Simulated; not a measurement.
AlN (rock salt)

```
AlN
1.0
    0.00000     2.02262     2.02262
    2.02262     0.00000     2.02262
    2.02262     2.02262     0.00000
Al N
1 1
Direct
  0.50000   0.50000   0.50000
  0.00000   0.00000   0.00000
```

The volume is varied about the relaxed value V₀ at fixed cell shape. Symmetry pins the atoms to their sites.

These are PBEsol (plane waves to 420 eV, PAW, scalar-relativistic) values and carry that method's errors. k mesh 14×14×14 (Γ-centred), Fermi-Dirac smearing 0.05 eV. The energy includes the smearing's −TS. Compression counts positive. AlN was placed on the given prototype; in this space group it isn't among the measured cells at hand, so whether it has been observed is unchecked; the measured ambient cells at hand have space group No. 186 or 216. AlN was relaxed with its symmetry unable to fall. The relaxation of AlN began in Pnma and ended in this group. ΔE is measured from the relaxed starting cell.

```json
[
 {"V (Å³/atom)": "6.951", "ΔE (meV/atom)": "230.9"},
 {"V (Å³/atom)": "7.215", "ΔE (meV/atom)": "139.2"},
 {"V (Å³/atom)": "7.480", "ΔE (meV/atom)": "73.8"},
 {"V (Å³/atom)": "7.745", "ΔE (meV/atom)": "withheld"},
 {"V (Å³/atom)": "8.010", "ΔE (meV/atom)": "7.3"},
 {"V (Å³/atom)": "8.275", "ΔE (meV/atom)": "0.0"},
 {"V (Å³/atom)": "8.539", "ΔE (meV/atom)": "6.6"},
 {"V (Å³/atom)": "8.804", "ΔE (meV/atom)": "25.1"},
 {"V (Å³/atom)": "9.069", "ΔE (meV/atom)": "53.7"},
 {"V (Å³/atom)": "9.334", "ΔE (meV/atom)": "90.9"},
 {"V (Å³/atom)": "9.598", "ΔE (meV/atom)": "135.4"}
]
```

Task: Fit a third-order Birch-Murnaghan form (E₀, V₀, B₀, B₀′ free) to the given rows and predict ΔE at V = 7.745.

Result: Least squares on the 10 given rows: ΔE = E₀ + (9V₀B₀/16)·y²·[2 + (B₀′ − 4)y], y = (V₀/V)^(2/3) − 1, with V₀ = 8.274 Å³/atom, B₀ = 262.3 GPa (160.2 GPa = 1 eV/Å³; the term in eV is multiplied by 1000), B₀′ = 3.97, E₀ = 0.03 meV/atom; root-mean-square residual 0.07 meV/atom. At 7.745 the fit gives 30.9 meV/atom; the calculation gives 31.0 meV/atom, so the interpolation is off by -0.1 (-0.3 %). For the pressure the fit gives 19.8 GPa against the computed 19.8 GPa.

(Under strain, the slope of the energy per volume gives the stress and its curvature an elastic modulus.)
